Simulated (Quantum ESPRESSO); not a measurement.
Field gradients of Ca(BH$_{4}$)$_{2}$ from the PAW reconstruction of the field gradient on a scalar-relativistic PBE ground state (a modified build of Quantum ESPRESSO, JTH datasets). The input of pw.x:

```
&CONTROL
  calculation = 'scf'
  prefix = 'x'
  pseudo_dir = './pseudo'
  outdir = './out'
  tprnfor = .true.
/
&SYSTEM
  ibrav = 0
  nat = 22
  ntyp = 3
  ecutwfc = 60
  ecutrho = 240
  occupations = 'fixed'
  nbnd = 28
/
&ELECTRONS
  conv_thr = 1e-11
/
ATOMIC_SPECIES
Ca 40.078 Ca.GGA_PBE-JTH.UPF
B 10.810 B.GGA_PBE-JTH.UPF
H 1.008 H.GGA_PBE-JTH.UPF
CELL_PARAMETERS angstrom
    6.805970000000     0.000000000000     0.000000000000
    0.000000000000     6.805970000000     0.000000000000
    0.000000000000     0.000000000000     4.361320000000
ATOMIC_POSITIONS crystal
Ca     0.500000000000     0.000000000000     0.017220000000
Ca     0.000000000000     0.500000000000     0.517220000000
B      0.213550000000     0.311730000000     0.023330000000
B      0.688270000000     0.213550000000     0.523330000000
B      0.786450000000     0.688270000000     0.023330000000
B      0.311730000000     0.786450000000     0.523330000000
H      0.166380000000     0.485500000000     0.024120000000
H      0.514500000000     0.166380000000     0.524120000000
H      0.833620000000     0.514500000000     0.024120000000
H      0.485500000000     0.833620000000     0.524120000000
H      0.391680000000     0.318450000000     0.056370000000
H      0.681550000000     0.391680000000     0.556370000000
H      0.608320000000     0.681550000000     0.056370000000
H      0.318450000000     0.608320000000     0.556370000000
H      0.134210000000     0.220020000000     0.231280000000
H      0.779980000000     0.134210000000     0.731280000000
H      0.865790000000     0.779980000000     0.231280000000
H      0.220020000000     0.865790000000     0.731280000000
H      0.233020000000     0.830810000000     0.280300000000
H      0.169190000000     0.233020000000     0.780300000000
H      0.766980000000     0.169190000000     0.280300000000
H      0.830810000000     0.766980000000     0.780300000000
K_POINTS automatic
4 4 5 0 0 0
```
The cell comes from the Materials Project (a computed structure). It is Ca(BH4)2 in P4₂; whether this form has been observed was not checked. Stability against distortions was not tested.

Vzz is the sum of three terms, each taken along its main axis: the smooth valence density, the ions (nucleus and frozen core) with the augmentation charges of all other spheres, and the all-electron minus smooth density in the atom's own sphere. The split hangs on the datasets.  Cores are frozen. Against all-electron runs on small test molecules, this scheme's |Vzz| missed by +19 % on B, −3 to +1 % on H. Ca had no test against all-electron runs.

```
site                       smooth valence density  ions and other spheres  own sphere  Vzz (a.u.)
-------------------------  ----------------------  ----------------------  ----------  ----------
Ca (atoms 1, 2)                             0.050                  -0.048           ?           ?
B (atoms 3, 4, 5, 6)                       -0.094                   0.106           ?           ?
H1 (atoms 7, 8, 9, 10)                     -0.199                   0.375           ?           ?
H2 (atoms 11, 12, 13, 14)                  -0.289                   0.472           ?           ?
H3 (atoms 15, 16, 17, 18)                  -0.242                   0.418           ?           ?
H4 (atoms 19, 20, 21, 22)                  -0.248                   0.425           ?           ?
```

**Question.** Complete the blanks.

**Answer.** 
- Ca (atoms 1, 2), own sphere: 0.151
- Ca (atoms 1, 2), Vzz (a.u.): 0.153
- B (atoms 3, 4, 5, 6), own sphere: 0.008
- B (atoms 3, 4, 5, 6), Vzz (a.u.): 0.020
- H1 (atoms 7, 8, 9, 10), own sphere: -0.001
- H1 (atoms 7, 8, 9, 10), Vzz (a.u.): 0.175
- H2 (atoms 11, 12, 13, 14), own sphere: -0.001
- H2 (atoms 11, 12, 13, 14), Vzz (a.u.): 0.182
- H3 (atoms 15, 16, 17, 18), own sphere: -0.001
- H3 (atoms 15, 16, 17, 18), Vzz (a.u.): 0.175
- H4 (atoms 19, 20, 21, 22), own sphere: -0.001
- H4 (atoms 19, 20, 21, 22), Vzz (a.u.): 0.176
